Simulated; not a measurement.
EuS:
```cif
data_EuS
_chemical_formula_sum 'Eu1 S1'
_space_group_name_H-M_alt 'P 1'
_space_group_IT_number 1
_cell_length_a 4.13667
_cell_length_b 4.13667
_cell_length_c 4.13667
_cell_angle_alpha 60.000
_cell_angle_beta 60.000
_cell_angle_gamma 60.000
loop_
_space_group_symop_operation_xyz
  'x, y, z'
loop_
_atom_site_label
_atom_site_type_symbol
_atom_site_fract_x
_atom_site_fract_y
_atom_site_fract_z
_atom_site_occupancy
Eu1 Eu 0.00000 0.00000 0.00000 1
S1 S 0.50000 0.50000 0.50000 1
```
Starting moments (μB, in the order of the atoms Eu S): 7.1 -0.1.

Relaxed with PBE in a plane-wave PAW code. Indices refer to the conventional cell of Fm-3m, a = 5.850 Å, b = 5.850 Å, c = 5.850 Å, α = 90.00°, β = 90.00°, γ = 90.00°.

Problem. Simulate the powder diffraction pattern (Fe Kα, λ = 1.93735 Å; lines above 1 %) up to 2θ = 90°.

Solution. Simulated powder pattern, Fe Kα, λ = 1.93735 Å (kinematic, ideal powder, no thermal factors, no anomalous dispersion; the 30 strongest lines at most, above 1 %, up to 2θ = 90°):

```tsv
2θ (°)	d (Å)	I/Imax (%)	hkl
33.33	3.378	78	(111)
38.68	2.925	100	(200)
55.85	2.068	71	(220)
66.62	1.764	37	(311)
70.00	1.689	24	(222)
82.96	1.463	12	(400)
```

The cell was relaxed with PBE under the symmetry of its start. The final state is ferromagnetic, chosen from 3 collinear starts compared on coarse meshes (ties went to the first, and starts can fall back to one state), not a proven ground state. The 4f shell is in the valence, and the state reached may lie above the lowest one. No Hubbard U is applied. Scalar-relativistic: spin–orbit coupling is off unless named, which matters more the heavier the elements.

Potentials: the later of the program's two PAW sets.
